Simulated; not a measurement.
Method: PBE+U (U_eff = 4 eV on X's open shell), scalar-relativistic; collinear spin; PAW, 420 eV, Γ-centred 8×8×10 mesh, 0.05 eV Gaussian smearing. The datasets are the program's generated set soft_2.

The calculation on XPb, where X is one element, gave:

```yaml
Space_group: Fddd (No. 70) at a tolerance of 0.01 Å
Conventional_cell: a = 6.571 Å, b = 6.582 Å, c = 11.216 Å, α = 90.00°, β = 90.00°, γ = 90.00°
Volume: 30.32 Å³/atom
Band_gap: zero (metallic)
Density_of_states_at_the_Fermi_level: 0.68 states/(eV·atom)
Magnetic_state: antiferromagnetic
Site_spin_moments: X 7.06, -7.06 μB
Spin_moment_of_the_cell: 0.00 μB
Bader_charges: X 0.93; Pb -0.93 e
f_electrons_orthogonalised_atomic_orbitals: X 7.04
```

Sites: X on 8a, Pb on 8b.

Which element is X?
A. Cm
B. Ra
C. Ac
D. Pa

A. X is Cm, so the compound is CmPb.

The structure was built from a prototype; whether the compound forms in it isn't claimed.

No spin–orbit coupling, a notable omission for heavy elements. The run wasn't fully tested for a lower electronic state. Site moments are of spin, integrated over atomic spheres.

Timing: the run behind this (4 atoms in its input, 2 SCF iterations) took 2.5 min of wall time on 2 threads (processor not recorded). The program was a development build.
